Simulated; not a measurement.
KI (rock salt, Fm-3m) under volume change, DFT-PBE with PAW potentials, scaled uniformly.

| V (Å³/atom) | E − E(relaxed) (meV/atom) | P (GPa) | gap on the k-mesh (eV) |
|---|---|---|---|
| 42.145 | 14.9 | 1.25 | 4.08 |
| 43.534 | 6.2 | 0.76 | 4.00 |
| 44.924 | 1.5 | 0.35 | 3.92 |
| 46.313 | 0.0 | 0.00 | 3.86 |
| 47.703 | 1.3 | -0.29 | 3.79 |
| 49.092 | 4.9 | -0.54 | 3.73 |
| 50.481 | 10.5 | -0.74 | 3.68 |

Task: What does a third-order Birch–Murnaghan fit give for V₀, B₀ and B′?

Result: V₀ = 46.31 Å³/atom, B₀ = 10.6 GPa, B′ = 4.8.

Task: How does the gap respond to pressure near equilibrium?

Result: dE_g/d ln V ≈ -2.2 eV, so dE_g/dP = −(dE_g/d ln V)/B₀ ≈ 210 meV/GPa (for the gap sampled on this mesh).

The PBE relaxation kept the symmetry of its start; phonons on a q-mesh show no instability. Spin–orbit coupling is left out wherever it is not named.

Potentials: the later of the program's two PAW sets.
